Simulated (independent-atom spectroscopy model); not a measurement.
## Photoelectron survey of CuAu

Material: CuAu, density 15.048 g/cm³ (from a cell in the Crystallography Open Database). Simulated without chemical shifts from Dirac-Slater cross sections, dipole angular factors and TPP-2M paths; analyser transmission is flat. The TPP-2M gap parameter is set to 0, which shortens the paths if the solid is an insulator. Listed are full shells bound by more than 14 eV, with kinetic energy above 150 eV and area above 1 % of the strongest (a doublet is listed only if both partners pass the cuts on binding and kinetic energy, and then whole if its stronger partner passes 1 %); Auger lines and the 2s levels of N, O and F are left out, and shallow levels are bands in real solids.

Conditions: photon energy 1253.6 eV, 90° between source and analyser.

```
binding energy (eV)  assignment  relative intensity
               57.2    Au 5p3/2                10.1
               74.2    Au 5p1/2                 4.1
               75.1    Cu 3p3/2                17.3
               77.3    Cu 3p1/2                 8.9
               83.9    Au 4f7/2               100.0
               87.6    Au 4f5/2                78.1
              107.2       Au 5s                 4.5
              122.5       Cu 3s                 9.7
              335.1    Au 4d5/2                84.3
              353.2    Au 4d3/2                54.6
              546.3    Au 4p3/2                34.9
              642.7    Au 4p1/2                10.5
              762.1       Au 4s                 9.7
              932.7    Cu 2p3/2                72.6
              952.3    Cu 2p1/2                35.8
             1096.7       Cu 2s                16.3
```
